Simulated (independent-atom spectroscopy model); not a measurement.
## Angle-resolved photoemission from 3.9 nm Nb on Si

Model calculation of the angle-resolved photoelectron peak ratio of a uniform film on a substrate, with effective attenuation lengths from TPP-2M inelastic mean free paths (nominal band gaps) corrected for elastic scattering by the single-scattering albedo, Dirac-Hartree-Slater cross sections, magic-angle geometry in the dipole approximation. Angles are from the surface normal. Film Nb (7.55 g/cm³) on Si (2.33 g/cm³), photon energy 1486.7 eV, peaks Nb 3p3/2 (film) and Si 2s (substrate).

Attenuation lengths: 1.68 nm for the film peak in the film, 1.95 nm for the substrate peak in the film and 2.75 nm in the substrate.

The ratio is R = R∞·[1 − exp(−d/(L_f cos θ))]/exp(−d/(L_s cos θ)), with L_f and L_s the first two lengths and R∞ = 3.495 the ratio of the bulk signals, which holds the third.

| emission angle (°) | film/substrate ratio |
| --- | --- |
| 0 | 23.3 |
| 10 | 24.1 |
| 20 | 26.9 |
| 30 | 32.8 |
| 40 | 45.3 |
| 45 | 57.0 |
| 50 | 76.5 |
| 55 | 112 |
